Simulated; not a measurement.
Question: Ta2C in space group P-3m1 (No. 164; Ta on 2d, C on 1a) is relaxed with plane-wave PAW r²SCAN. What lattice parameters of the conventional cell result?

Answer: a = 3.110 Å, c = 4.943 Å.

Question: Give the free coordinates with the occupied sites.

Answer: In one choice of origin and axes:

| atom | site | symmetry | x | y | z |
|---|---|---|---|---|---|
| Ta | 2d | 3m. | 0.3333 | 0.6667 | 0.2535 |
| C | 1a | -3m. | 0.0000 | 0.0000 | 0.0000 |

Question: Is it a metal or does it have a gap at this level?

Answer: No gap at this level.

The measured cell (COD 8101059; 293 K, pressure taken as ambient) has 13.77 Å³ per atom; the computed volume differs by 0.2 %, which includes thermal expansion and zero-point motion.

The workflow started from an entry of the Crystallography Open Database (COD, 293 K). Its standing as an ambient phase is unchecked. Symmetry was held in the r²SCAN relaxation; whether a distortion lowers the energy is not shown. The run is not spin-polarised. Scalar-relativistic: spin–orbit coupling is off unless named, which matters more the heavier the elements.

Potentials: the later of the program's two PAW sets.
